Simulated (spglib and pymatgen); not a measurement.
Space group Fm-3m (No. 225); a = b = c = 4.2412 Å, α = β = γ = 90.00°

| atom | site | symmetry | x | y | z |
|---|---|---|---|---|---|
| Ti | 4a | m-3m | 0.0000 | 0.0000 | 0.0000 |
| N | 4b | m-3m | 0.5000 | 0.5000 | 0.5000 |

**Question.** Do the factor-group analysis of the Γ-point phonons.

**Answer.** Point group m-3m, 2 atoms in the primitive cell, 6 modes. Γ = 2T1u. Acoustic: T1u. IR active: T1u. Raman active: none. Silent: none. (Labels as in phonopy's character tables, standard setting.)

**Question.** State what symmetry allows for the dielectric, piezoelectric and elastic tensors.

**Answer.** 
```
Property                                                                               Result
------------------------  -------------------------------------------------------------------
Point group                                                                              m-3m
Centre of inversion                                                                       yes
Chiral (Sohncke) group                                                                     no
Spontaneous polarisation                                                            forbidden
Dielectric tensor                                       1 independent; non-zero ε11, ε22, ε33
Piezoelectric tensor                                                                 all zero
Elastic tensor            3 independent; non-zero C11, C12, C13, C22, C23, C33, C44, C55, C66
```

(Cartesian frame: a along x, b in the xy plane; Voigt indices.)

Coordinates from mp-492 of the Materials Project (computed, not measured). (spglib and pymatgen; tolerance 0.01 Å.)
